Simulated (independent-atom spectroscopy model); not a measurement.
## X-ray reflectivity of TiN / Ru / Au / GaAs / Si

Model calculation of the specular X-ray reflectivity by Parratt recursion with Névot-Croce roughness and Henke factors; no beam divergence or background; θ is the grazing angle of incidence, not 2θ. Photon energy 17479.3 eV; layers from the top.

```
layer  density (g/cm³)  thickness (nm)  roughness of its top (nm)
  TiN             5.08            2.06                       0.22
   Ru            12.17            7.03                       0.43
   Au            18.79             7.9                       0.81
 GaAs             4.58            2.33                       0.64
   Si             2.33       substrate                       0.42
```

(θ (°), log₁₀ R): (0.070, -0.01), (0.090, -0.01), (0.110, -0.01), (0.130, -0.01), (0.150, -0.02), (0.170, -0.02), (0.190, -0.04), (0.210, -0.07), (0.230, -0.16), (0.250, -0.54), (0.270, -1.24), (0.290, -1.06), (0.310, -1.18), (0.330, -1.69), (0.350, -2.69), (0.370, -2.31), (0.390, -2.10), (0.410, -2.21), (0.430, -2.49), (0.450, -2.72), (0.470, -2.77), (0.490, -2.85), (0.510, -3.08), (0.530, -3.42), (0.550, -3.63), (0.570, -3.63), (0.590, -3.81), (0.610, -4.46), (0.630, -4.18), (0.650, -3.51), (0.670, -3.25), (0.690, -3.22), (0.710, -3.41), (0.730, -3.95), (0.750, -5.31), (0.770, -4.03), (0.790, -3.65), (0.810, -3.61), (0.830, -3.84), (0.850, -4.38)

The reflectivity stays below one half from 0.25° on. Away from its ends the grid shows 4 minima deeper than 0.02 in log₁₀ R, and log₁₀ R is -4.4 at 0.85°.
